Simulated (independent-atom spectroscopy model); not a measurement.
# SrEuNbFeO₆: electron backscattering and penetration

Material: SrEuNbFeO₆, density 6.149 g/cm³ (from a DFT-relaxed cell). Simulated by single-scattering Monte Carlo in a thick homogeneous target (6000 tracks per energy, so values carry statistical noise): Dirac partial-wave elastic cross sections of free atoms and continuous slowing down by the Joy-Luo formula, without straggling or secondary electrons. Tracks are followed down to 3 % of the beam energy or 100 eV, whichever is larger.

Beam tilt 45° from the normal.

```
beam (keV)  backscatter coefficient  mean exit energy / beam energy  depth holding 99 % of tracks (nm)  median deposition depth (nm)  radius holding 90 % of exits (nm)
        20                     0.43                            0.75                               1400                           400                                860
        25                     0.43                            0.76                               2000                           570                               1200
        30                     0.44                            0.75                               2700                           760                               1600
```

Run: 2.2 s of CPU time on 1 thread of Intel(R) Xeon(R) Processor @ 2.60GHz (shared host), peak memory 0.87 GiB.
